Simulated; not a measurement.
Consider the following.

NbO2:
```cif
data_NbO2
_chemical_formula_sum 'Nb1 O2'
_space_group_name_H-M_alt 'P-3m1'
_space_group_IT_number 164
_space_group_name_Hall '-P 3 2"'
_cell_length_a 3.06416
_cell_length_b 3.06416
_cell_length_c 5.66538
_cell_angle_alpha 90.000
_cell_angle_beta 90.000
_cell_angle_gamma 120.000
loop_
_atom_site_label
_atom_site_type_symbol
_atom_site_symmetry_multiplicity
_atom_site_Wyckoff_symbol
_atom_site_fract_x
_atom_site_fract_y
_atom_site_fract_z
_atom_site_occupancy
Nb1 Nb 1 a 0.00000 0.00000 0.00000 1
O1 O 2 d 0.33333 0.66667 0.19310 1
```

This is the PBE-relaxed structure.

**Question.** All from the unnamed program at the PBE level (PAW), unless another level is named. Predict the electronic character.

**Answer.** metallic (no gap).

**Question.** What about the density of states at the Fermi level?

**Answer.** 1.3 states/eV per atom (mean over ±0.08 eV).

**Question.** And the formation energy from the elements (no fitted shifts)?

**Answer.** -216 kJ/mol of atoms.

The cell is a constructed one: a structure type filled with these elements; neither database checked (COD, Materials Project) lists it. COD files the formula under space group No. 88, so this cell is another polymorph or a model. Its standing as an ambient phase is unchecked. Symmetry was held in the PBE relaxation; its stability against distortions is not shown here. The run is not spin-polarised. A crystal of weakly bound layers computed without a dispersion correction: the cell and the soft elastic constants depend strongly on that. With an odd number of electrons in the cell and no spin polarisation, the count alone makes it a metal. The references are the lowest solids computed at this level, not always the standard phases (solids in place of the gases). Scalar-relativistic: spin–orbit coupling is off unless named, which matters more the heavier the elements.

Potentials: the later of the program's two PAW sets.
